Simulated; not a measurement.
SnSe₂:
```cif
data_Se2Sn
_chemical_formula_sum 'Sn1 Se2'
_space_group_name_H-M_alt 'P-3m1'
_space_group_IT_number 164
_space_group_name_Hall '-P 3 2"'
_cell_length_a 3.80159
_cell_length_b 3.80159
_cell_length_c 5.88980
_cell_angle_alpha 90.000
_cell_angle_beta 90.000
_cell_angle_gamma 120.000
loop_
_atom_site_label
_atom_site_type_symbol
_atom_site_symmetry_multiplicity
_atom_site_Wyckoff_symbol
_atom_site_fract_x
_atom_site_fract_y
_atom_site_fract_z
_atom_site_occupancy
Sn1 Sn 1 a 0.00000 0.00000 0.00000 1
Se1 Se 2 d 0.33333 0.66667 0.26756 1
```

Relaxed with LDA.

Decompose the optical modes at the zone centre into irreducible representations, and say which are infrared and Raman allowed.

Point group -3m: Γ_opt = A1g + A2u + Eg + Eu. Infrared: A2u, Eu. Raman: A1g, Eg.

Assign frequencies (DFPT, LDA in a plane-wave PAW code; without the LO–TO term).

Eg 127, Eu 145, A1g 181, A2u 242 cm⁻¹.

Symmetry was held in the LDA relaxation; of distortions, only those at the zone centre were tested. A crystal of weakly bound layers computed without a dispersion correction: the cell and the soft elastic constants depend strongly on that. Spin–orbit coupling is left out wherever it is not named.

Potentials: the later of the program's two PAW sets.
